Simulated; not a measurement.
## From formation energies to a reaction energy: Cd2Se

Computed with an electronic-structure code, DFT PBE, scalar-relativistic, plane waves, PAW. Settings: cutoff 420 eV, Γ-centred meshes spaced at most about 0.3 Å⁻¹, and about 0.25 Å⁻¹ or finer for metals (2π included), Gaussian smearing. No spin polarisation.

The zero of energy is the elements' standard structures at the same level; no fitted shifts are applied.

These are static total energies at zero pressure. The reference form of Se is held partly by dispersion forces, which this level lacks.

A trial structure of Cd2Se (reached from: ErCo2 type (Fd-3m); relaxed: space group Fd-3m (No. 227), a = 8.235 Å) has a formation energy of 0.139 eV/atom. At its composition the lowest mixture among the elements and 2 reference phases computed alike (others may be missing) consists of these:

```
       phase             source  ΔE_f (eV/atom)
  Cd (solid)            element          -0.006
CdSe (F-43m)  Materials Project          -0.633
```

The lowest database cell of Cd (-0.006) lies slightly below the reference, hence the non-zero entry.

Q: Write the balanced decomposition and find its energy per atom, per formula unit and per mole of formula units.

A: Balancing Cd and Se gives Cd2Se → Cd + CdSe. The left side holds 3 atoms, and the products take 1/3 (Cd) and 2/3 (CdSe) of them. The mixture therefore lies at 1/3 × (-0.006) + 2/3 × (-0.633) = -0.424 eV/atom. The reaction energy is -0.424 − (0.139) = -0.563 eV/atom. Times 3 atoms that is -1.689 eV per Cd2Se, and times 96.485 it is -163 kJ per mole of Cd2Se. Decomposition is downhill, so the trial structure is unstable against this mixture.
